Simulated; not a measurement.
## Sc₂Te: a bulk modulus from differences

The structure comes from a proposed guess, relaxed at this level; another structure or a mixture of phases may lie lower.

Method: DFT PBE, scalar-relativistic, plane waves, PAW. Settings of the last relaxation (9-atom cell): 420 eV, 6×6×8 k points, Gaussian smearing of 0.10 eV, no spin polarisation.

```cif
data_structure
_symmetry_space_group_name_H-M 'P-62m'
_symmetry_Int_Tables_number 189
_cell_length_a 7.8028
_cell_length_b 7.8028
_cell_length_c 3.9171
_cell_angle_alpha 90.000
_cell_angle_beta 90.000
_cell_angle_gamma 120.000
_cell_volume 206.53
loop_
_atom_site_label
_atom_site_type_symbol
_atom_site_symmetry_multiplicity
_atom_site_Wyckoff_symbol
_atom_site_fract_x
_atom_site_fract_y
_atom_site_fract_z
_atom_site_occupancy
Sc1 Sc 3 f 0.25988 0.00000 0.00000 1
Sc2 Sc 3 g 0.59949 0.00000 0.50000 1
Te1 Te 2 c 0.33333 0.66667 0.00000 1
Te2 Te 1 b 0.00000 0.00000 0.50000 1
```

The cell was set to several volumes, with shape and atoms relaxed at each where symmetry leaves them free. Pressure is positive in compression, and energies count from the lowest row. No row has a gap on its mesh.

```
row  V (Å³/atom)  P (GPa)  ΔE (meV/atom)
  1       20.195    12.32           94.5
  2       20.883        ?              ?
  3       21.571     5.17           21.1
  4       22.260     2.39            5.0
  5       22.948     0.02            0.0
  6       23.637    -1.99            4.4
  7       24.325    -3.70           16.7
  8       25.243    -5.57           43.5
```

Problem. Find B = −V·ΔP/ΔV from rows 4 and 6 and from rows 1 and 3, and from the two its slope B′ and its value B0 at zero pressure.

Solution. Rows 4 and 6 give −(22.260 + 23.637)/2 × (-1.99 − (2.39))/(23.637 − 22.260) = 73.0 GPa at a mean pressure of 0.20 GPa. Rows 1 and 3 give −(20.195 + 21.571)/2 × (5.17 − (12.32))/(21.571 − 20.195) = 108.5 GPa at a mean pressure of 8.75 GPa. So B′ = (108.5 − 73.0)/(8.75 − (0.20)) = 4.15 and B0 = 73.0 − 4.15 × (0.20) = 72.2 GPa. A third-order Birch–Murnaghan fit to all the energies gives B0 = 72.5 GPa and B′ = 4.4.

Problem. Estimate the pressure and energy of row 2.

Solution. From row 5, V0 = 22.948 × (1 + (0.02)/72.2) = 22.954 Å³/atom. Murnaghan's form P = (B0/B′)·[(V0/V)^B′ − 1] gives (72.2/4.15) × [(22.954/20.883)^4.15 − 1] = 8.36 GPa; the computed pressure is 8.46 GPa, so the estimate is off by -0.10 GPa. The work of compression from row 3, with the mean of the two pressures, gives ΔE = 21.1 + (8.36 + 5.17)/2 × (21.571 − 20.883)/160.2 × 1000 = 50.2 meV/atom (1 eV/Å³ = 160.2 GPa); the computed value is 50.2 meV/atom.

Spin–orbit coupling, which can matter for Te, is left out. All volumes keep the k mesh of the relaxed cell. A later test with randomly moved atoms came back to the same energy, though modes that don't fit the test's cell weren't probed.

Wall-clock times with 9 atoms in the input, where recorded: PBE fixed-volume relaxation (7 runs), 4.5 to 5.2 min each; PBE cell relaxation (2 runs), 2.8 to 7.2 min each. They ran on one thread of Intel Xeon at 2.5 GHz (Skylake/Cascade Lake). Launch command: `dft run input.yaml --threads 1 --pin off --max-ram 2560MiB --backend cpu --events-out ev --progress --plain --runs-dir out`. This isn't a like-for-like benchmark. The hosts were shared, so the times are rough. The program was a development build.
